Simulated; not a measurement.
CeO2 (fluorite, space group No. 225), a = b = c = 5.3587 Å, α = β = γ = 90.00°; the cell used has 3 atoms.

A property workflow with the unnamed program at the LDA level (PAW), all on one shared machine, so costs are rough. They are CPU times relative to one bare SCF run on the 9×9×9 mesh. On the same mesh and cutoff they still spread widely, since the steps differ in how much work they do.

```json
[
 {"step": "first relaxation (coarse mesh)", "k-mesh, cutoff": "8×8×8, 420 eV", "relative cost": "7"},
 {"step": "final relaxation", "k-mesh, cutoff": "9×9×9, 420 eV", "relative cost": "2"},
 {"step": "SCF, bands and DOS", "k-mesh, cutoff": "9×9×9 (DOS 14×14×14), 420 eV", "relative cost": "4"},
 {"step": "effective masses", "k-mesh, cutoff": "9×9×9, 420 eV", "relative cost": "1"},
 {"step": "elastic tensor (finite strains)", "k-mesh, cutoff": "9×9×9, 420 eV", "relative cost": "20"},
 {"step": "phonons at Γ (DFPT) with ε∞, Born charges and Raman tensors", "k-mesh, cutoff": "9×9×9, 420 eV", "relative cost": "200"},
 {"step": "phonon dispersion (DFPT) with ε∞, Born charges", "k-mesh, cutoff": "9×9×9 (q 3×3×3), 420 eV", "relative cost": "100"},
 {"step": "six volumes for the equation of state", "k-mesh, cutoff": "9×9×9, 420 eV", "relative cost": "6"}
]
```

Two routes to the bulk modulus. The equation of state gives 206 GPa at cost 6; the elastic tensor gives K_Reuss = 206 GPa at cost 20, with the shear constants besides. The equation of state is cheaper. The moduli differ by 0.2 %.

Space group Fm-3m (fluorite). Symmetry was held in the LDA relaxation; phonons on a q-mesh show no instability. No spin polarisation was allowed. The 4f shell is in the valence. No Hubbard U is applied. Scalar-relativistic: spin–orbit coupling is off unless named, which matters more the heavier the elements.

Potentials: the later of the program's two PAW sets.
